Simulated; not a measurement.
SmTe:
```
CELL_PARAMETERS angstrom
      0.00000     3.26616     3.26616
      3.26616     0.00000     3.26616
      3.26616     3.26616     0.00000
ATOMIC_POSITIONS crystal
  Sm 0.00000 0.00000 0.00000
  Te 0.50000 0.50000 0.50000
```
Starting moments (μB, in the order of the atoms Sm Te): 6.1 -0.1.

Relaxed with r²SCAN.

Tabulate the valence density and the electron localisation function along the shortest Sm–Te contact (3.27 Å), DFT-r²SCAN with PAW potentials.



```
distance from Sm (Å)  density (e/Å³)   ELF
--------------------  --------------  ----
0.33                            8.39  0.23
0.49                            5.76  0.63
0.65                            3.44  0.76
0.82                            1.80  0.75
0.98                            0.87  0.64
1.14                            0.42  0.38
1.31                            0.23  0.15
1.47                            0.17  0.12
1.63                            0.18  0.29
1.80                            0.22  0.59
1.96                            0.31  0.71
2.12                            0.45  0.66
2.29                            0.65  0.56
2.45                            1.11  0.46
2.61                            2.89  0.29
2.78                            6.69  0.09
2.94                           11.66  0.01
```

The density is the valence pseudo-density with augmentation charge, so density and ELF within about 1 Å of a nucleus are not all-electron values.

Space group Fm-3m (rock salt). The workflow started from an entry of the Crystallography Open Database (COD). Its standing as an ambient phase is unchecked. Symmetry was held in the r²SCAN relaxation; whether a distortion lowers the energy is not shown. Magnetic state: ferromagnetic, the only order run, not a proven ground state. The cell computed holds one magnetic atom, so no antiferromagnetic order was within reach. Caveat: open 4f shells can settle in a state that is not the lowest. One search over the open shell's orbitals at reduced symmetry found no lower state, which is no proof of a minimum. No Hubbard U is applied. Scalar-relativistic: spin–orbit coupling is off unless named, which matters more the heavier the elements.

Potentials: the later of the program's two PAW sets.
